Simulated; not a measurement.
A starting guess for Mg:

```yaml
crystal:
  lattice:
    - [0.00000, 4.11342, 4.11342]
    - [4.11342, 0.00000, 4.11342]
    - [4.11342, 4.11342, 0.00000]
  atoms:
    - { symbol: Mg, position: [0.75000, 0.75000, 0.75000] }
    - { symbol: Mg, position: [0.50000, 0.50000, 0.50000] }
    - { symbol: Mg, position: [0.12500, 0.62500, 0.12500] }
    - { symbol: Mg, position: [0.12500, 0.12500, 0.12500] }
    - { symbol: Mg, position: [0.62500, 0.12500, 0.12500] }
    - { symbol: Mg, position: [0.12500, 0.12500, 0.62500] }
```

Q: What pressure does plane-wave PAW PBEsol find here?

A: 0.3 GPa.

Q: Cell and atoms are relaxed under the start's symmetry. What changes?

A: The volume grows by 0.8 % and the energy changes by 0 meV/atom; space group Fd-3m. Structure at the end of this first relaxation, on a coarse k-mesh:
```yaml
crystal:
  lattice:
    - [0.00000, 4.12403, 4.12403]
    - [4.12403, 0.00000, 4.12403]
    - [4.12403, 4.12403, 0.00000]
  atoms:
    - { symbol: Mg, position: [0.75000, 0.75000, 0.75000] }
    - { symbol: Mg, position: [0.50000, 0.50000, 0.50000] }
    - { symbol: Mg, position: [0.12500, 0.62500, 0.12500] }
    - { symbol: Mg, position: [0.12500, 0.12500, 0.12500] }
    - { symbol: Mg, position: [0.62500, 0.12500, 0.12500] }
    - { symbol: Mg, position: [0.12500, 0.12500, 0.62500] }
```

The start of the workflow was typed in or built on a structure type; neither database checked (COD, Materials Project) lists it. It is not the phase usual at ambient conditions (space group No. 194). Symmetry was held in the PBEsol relaxation; whether a distortion lowers the energy is not shown.

Potentials: the later of the program's two PAW sets.
